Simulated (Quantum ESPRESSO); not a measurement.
```xyz
6
Lattice="-2.4525 2.4525 3.7288 2.4525 -2.4525 3.7288 2.4525 2.4525 -3.7288" Properties=species:S:1:pos:R:3 pbc="T T T"
Si     0.0000     0.0000     0.0000
Si     0.0000     2.4525     1.8644
O      0.5032     1.2263     0.9322
O     -1.2263     1.9493     2.7966
O     -0.5032     3.6788     0.9322
O      1.2263     2.9557     2.7966
```
The cell was made here from a computed Materials Project entry: strained by +2 % along the unique axis and by -1 % across it, atoms relaxed (PBE without dispersion, pw.x of a modified build of Quantum ESPRESSO, symmetry kept). The parent is SiO2 in I-42d; whether this form has been observed was not checked. Stability against distortions was not tested.

A lattice sum over point charges, one formal value an element (Si +4, O -2), with no Sternheimer factor, costs far less than a self-consistent run. Taken along the main axis of each site's self-consistent tensor, it gives:

```tsv
site	V along that axis, point charges (a.u.)
Si (atoms 1, 2)	0.004
O (atoms 3, 4, 5, 6)	0.414
```

Question: How do the values of the PAW reconstruction of the field gradient on a scalar-relativistic PBE ground state (Quantum ESPRESSO, JTH datasets) compare?

Answer: 
```json
[
 {"site": "Si", "Vzz, PAW (a.u.)": "-0.042", "PAW over point charges": "-9.5"},
 {"site": "O", "Vzz, PAW (a.u.)": "0.943", "PAW over point charges": "2.3"}
]
```
Along that axis the sign differs on Si.  Cores are frozen. Against all-electron runs on small test molecules, this scheme's |Vzz| missed by −6 % on Si, −2 to +6 % on O.
